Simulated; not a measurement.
LaC:
```yaml
crystal:
  lattice:
    - [0.00000, 2.71995, 2.71995]
    - [2.71995, 0.00000, 2.71995]
    - [2.71995, 2.71995, 0.00000]
  atoms:
    - { symbol: La, position: [0.00000, 0.00000, 0.00000] }
    - { symbol: C, position: [0.50000, 0.50000, 0.50000] }
```

Relaxed with r²SCAN. Special points in fractions of this cell's reciprocal vectors: Γ (0.000, 0.000, 0.000); X (0.500, 0.000, 0.500); U (0.625, 0.250, 0.625); K (0.375, 0.375, 0.750); L (0.500, 0.500, 0.500); W (0.500, 0.250, 0.750).

### Question
List the band energies nearest the Fermi level at these points for the unnamed program at the r²SCAN with spin–orbit coupling level (PAW).

### Answer
In eV from the Fermi level; about four levels below and three above (degenerate sets whole), none deeper than 8.9 eV; points with the same levels are listed once.

```json
[
 {"k": "Γ", "below": "–", "above": "0.44 0.44 0.50 0.50 0.50 0.50"},
 {"k": "X", "below": "–", "above": "0.27 0.27 0.41 0.41"},
 {"k": "U", "below": "-0.91 -0.91 -0.34 -0.34", "above": "0.30 0.30 2.10 2.10"},
 {"k": "L", "below": "-1.47 -1.47 -1.45 -1.45", "above": "3.62 3.62 3.87 3.87"},
 {"k": "W", "below": "-1.23 -1.23 -0.06 -0.06", "above": "0.24 0.24 3.05 3.05 3.06 3.06"}
]
```

Space group Fm-3m (rock salt). The start of the workflow was typed in or built on a structure type; neither database checked (COD, Materials Project) lists it. Its standing as an ambient phase is unchecked. Symmetry was held in the r²SCAN relaxation. At this level the phase is mechanically unstable. Its formation energy is also positive at this level, so this is a hypothetical cell and not a metastable phase. The bands are those of a non-magnetic state; no starting moments were set.

Potentials: the later of the program's two PAW sets.
